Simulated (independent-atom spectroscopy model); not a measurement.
**TbNi₅: calculated X-ray and electron spectroscopy data**

Density 9.131 g/cm³ (from a cell in the Crystallography Open Database); formula mass 452 g/mol; mass fractions Tb 35.1 %, Ni 64.9 %.

**Photoelectron survey.** Simulated survey. Each area is atoms × Dirac-Hartree-Slater cross section × dipole angular factor (unpolarised light) × TPP-2M mean free path, with flat transmission and tabulated elemental binding energies, so there are no chemical shifts. The TPP-2M gap parameter is set to 0, which shortens the paths if the solid is an insulator. Listed are full shells bound by more than 14 eV, with kinetic energy above 150 eV and area above 1 % of the strongest (a doublet is listed only if both partners pass the cuts on binding and kinetic energy, and then whole if its stronger partner passes 1 %); Auger lines and the 2s levels of N, O and F are left out, and shallow levels are bands in real solids.

Conditions: photon energy 1486.7 eV, 54.7° between source and analyser.

| binding energy (eV) | assignment | relative intensity |
| --- | --- | --- |
| 22.6 | Tb 5p3/2 | 1.4 |
| 28.7 | Tb 5p1/2 | 0.69 |
| 66.2 | Ni 3p3/2 | 18.5 |
| 68.0 | Ni 3p1/2 | 9.6 |
| 110.8 | Ni 3s | 11.1 |
| 150.5 | Tb 4d | 26.5 |
| 284.1 | Tb 4p3/2 | 9.1 |
| 322.4 | Tb 4p1/2 | 4.1 |
| 396.0 | Tb 4s | 3.3 |
| 852.7 | Ni 2p3/2 | 100.0 |
| 870.0 | Ni 2p1/2 | 50.7 |
| 1008.6 | Ni 2s | 30.4 |
| 1241.1 | Tb 3d5/2 | 38.4 |
| 1276.9 | Tb 3d3/2 | 24.5 |

**Electron mean free paths.** Calculated: TPP-2M for λ, Dirac partial waves of free atoms for elastic scattering, and the effective attenuation length L = λ(1 − 0.738 ω), ω being the single-scattering albedo. The TPP-2M gap parameter is set to 0, which shortens the paths if the solid is an insulator. Both formulas are extrapolated above 2 keV.

TPP-2M valence count per formula unit: 59; free-electron plasmon energy 31.4 eV.

```
energy (eV)  inelastic λ (nm)  elastic (nm)  transport (nm)  albedo  attenuation length (nm)
        100             0.427         0.274           0.739   0.366                    0.312
        300             0.678         0.398            1.10   0.381                    0.487
        481             0.913         0.504            1.65   0.357                    0.673
        500             0.937         0.514            1.70   0.355                    0.692
       1000              1.53         0.737            3.64   0.297                     1.20
       1200              1.76         0.814            4.58   0.278                     1.40
       2360              2.98          1.19            11.2   0.210                     2.52
       5000              5.47          1.87            33.1   0.142                     4.89
```

**X-ray fluorescence.** Calculated with the Sherman equation for a thick sample under monochromatic light: primary fluorescence only, ideal detector. Only a fixed set of main lines is modelled (Kα, Kβ; from Sc Lℓ, Lη, Lα, Lβ1-4,6,15, Lγ1-3; from Gd Mα and Mβ, which are rough), and Siegbahn partners within 80 eV are merged at their weighted mean. Lines under 1 keV or 0.3 % are left out.

Conditions: 12 keV photons, incidence 90°, take-off 30° from the surface.

| energy (keV) | assignment | relative intensity | depth (μm) |
| --- | --- | --- | --- |
| 5.546 | Tb Lℓ | 0.35 | 2.1 |
| 6.269 | Tb Lα1,2 | 10.4 | 2.6 |
| 6.940 | Tb Lβ4 | 1.2 | 3.1 |
| 6.977 | Tb Lβ1 | 7.4 | 3.1 |
| 7.097 | Tb Lβ3 | 1.7 | 3.2 |
| 7.367 | Tb Lβ2,15 | 2.3 | 3.3 |
| 7.472 | Ni Kα1,2 | 100.0 | 3.4 |
| 8.105 | Tb Lγ1 | 1.1 | 2.6 |
| 8.265 | Ni Kβ1,3 | 9.1 | 2.3 |
| 8.413 | Tb Lγ2,3 | 0.30 | 1.3 |

The depth is the 1/e sampling depth of each line in this geometry.
